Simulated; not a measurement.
## Solid C4H6N4O2: from lattice energy to sublimation

The calculation used an electronic-structure code, DFT PBE+D3(BJ), scalar-relativistic, plane waves, PAW.

Plane waves to 420 eV, a k mesh through Γ of 4×4×2 on the computed 32-atom cell and Gaussian smearing (0.02 eV); no spin polarisation.

Relaxed primitive cell: a = 5.19 Å, b = 5.19 Å, c = 10.70 Å, α = 90.00°, β = 90.00°, γ = 90.20°.

The relaxed cell holds 2 C4H6N4O2 at 144.3 Å³ each. Per molecule the crystal lies 2.1978 eV below the molecule frozen in its crystal shape, and that shape lies 0.2367 eV above the relaxed free molecule.

Task: Put the lattice energy together, estimate the enthalpy of sublimation and the cohesive energy density, and say what binds the crystal.

Result: E_latt = −2.1978 + 0.2367 = -1.9611 eV = -189.2 kJ/mol: the molecule pays 10.8 % of its binding as strain. For rigid molecules with classical lattice modes the gas has 3 RT of translation and rotation plus RT of pV, the crystal 6 RT in its lattice modes, so ΔH_sub ≈ −E_latt − 2RT = 189.2 − 5.0 = 184.2 kJ/mol at 298 K (a solid that melts lower is measured colder, with a smaller RT term). The cohesive energy density is −E_latt per molar volume, 189.2 kJ/mol / 86.9 cm³/mol = 2177 MPa, and its root, 47 MPa^½, is the solid's counterpart of a solubility parameter (the liquid's is smaller). The D3 term adds -0.707 eV between molecules, 32 % of the binding at this geometry; electrostatics, hydrogen bonds or charge transfer in the functional itself give the rest. The share depends on the functional that the correction is paired with. The Kohn–Sham gap is 4.71 eV in the free molecule, 4.45 eV in the molecule frozen in its crystal shape and 4.88 eV on the crystal's mesh. The change of shape alone narrows it by 0.25 eV. From the frozen molecule to the crystal it shows a widening: neighbours confine or shift the frontier levels, and the free molecule's lowest empty level can be a diffuse one.

Quantum lattice modes, thermal expansion and changes of the internal vibrations are left out, each worth up to a few kJ/mol.

Cost: 3 runs of about 7.2 core-minutes in all, on Arm Neoverse V1 (shared hosts).